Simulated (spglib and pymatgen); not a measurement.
```cif
data_K8Te4
_chemical_formula_sum 'K8 Te4'
_space_group_name_H-M_alt 'Fm-3m'
_space_group_IT_number 225
_space_group_name_Hall '-F 4 2 3'
_cell_length_a 8.18238
_cell_length_b 8.18238
_cell_length_c 8.18238
_cell_angle_alpha 90.000
_cell_angle_beta 90.000
_cell_angle_gamma 90.000
loop_
_atom_site_label
_atom_site_type_symbol
_atom_site_symmetry_multiplicity
_atom_site_Wyckoff_symbol
_atom_site_fract_x
_atom_site_fract_y
_atom_site_fract_z
_atom_site_occupancy
K1 K 8 c 0.25000 0.25000 0.25000 1
Te1 Te 4 a 0.00000 0.00000 0.00000 1
```

### Question
Which lines does a powder of this crystal give with neutron radiation (λ = 1.5401 Å)?

### Answer
Simulated powder pattern, neutron, λ = 1.5401 Å (kinematic, ideal powder, no thermal factors, coherent scattering alone; the 30 strongest lines at most, above 1 %, up to 2θ = 90°):

| 2θ (°) | d (Å) | I/Imax (%) | hkl |
|---|---|---|---|
| 18.76 | 4.724 | 34 | (111) |
| 21.70 | 4.091 | 1.3 | (200) |
| 30.87 | 2.893 | 100 | (220) |
| 36.38 | 2.467 | 29 | (311) |
| 44.23 | 2.046 | 26 | (400) |
| 48.44 | 1.877 | 17 | (331) |
| 49.78 | 1.830 | 1.2 | (420) |
| 54.91 | 1.670 | 72 | (422) |
| 58.55 | 1.575 | 17 | (511)+(333) |
| 64.33 | 1.446 | 28 | (440) |
| 67.66 | 1.383 | 21 | (531) |
| 73.06 | 1.294 | 48 | (620) |
| 76.21 | 1.248 | 8.9 | (533) |
| 81.39 | 1.181 | 14 | (444) |
| 84.46 | 1.146 | 16 | (711)+(551) |
| 89.54 | 1.093 | 78 | (642) |

Structure: Materials Project mp-1747, relaxed with DFT. (spglib and pymatgen; tolerance 0.01 Å.)
